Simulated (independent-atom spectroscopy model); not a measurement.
Simulated for a thin foil from relativistic binary-encounter-Bethe cross sections with tabulated yields, Coster-Kronig feeding and branching; no absorption or detector response. Only a fixed set of main lines is modelled (Kα, Kβ; from Sc Lℓ, Lη, Lα, Lβ1-4,6,15, Lγ1-3; from Gd Mα and Mβ, which are rough), and Siegbahn partners within 80 eV are merged at their weighted mean. Lines under 0.5 % are left out. Conditions: 60 keV beam, spectrum up to 40 keV.

Q: Every element of the compound shows at least one peak. Which elements are present, and in what ratio?

```
energy (keV)  relative intensity
       0.525                71.2
       1.979               100.0
       2.052                38.6
       8.041                 2.2
       9.167                45.4
      10.510                 2.7
      10.525                0.54
      10.708                16.3
      10.868                 3.3
      10.919                 8.3
      12.513                 3.1
      12.841                0.68
      12.924                0.87
```

In this model the signal per atom, relative to the largest, is 0.356 for the peak at 0.525, 1.00 for the peak at 1.979.

A: IrO₂. Assignments: 0.525 O Kα1,2, 1.979 Ir Mα1,2, 2.052 Ir Mβ, 8.041 Ir Lℓ, 9.167 Ir Lα1,2, 10.510 Ir Lβ4, 10.525 Ir Lβ6, 10.708 Ir Lβ1, 10.868 Ir Lβ3, 10.919 Ir Lβ2,15, 12.513 Ir Lγ1, 12.841 Ir Lγ2, 12.924 Ir Lγ3. Intensity over signal per atom gives O 71.2/0.356 ≈ 200, Ir 100.0/1.00 ≈ 100, in the ratio 2 : 1.
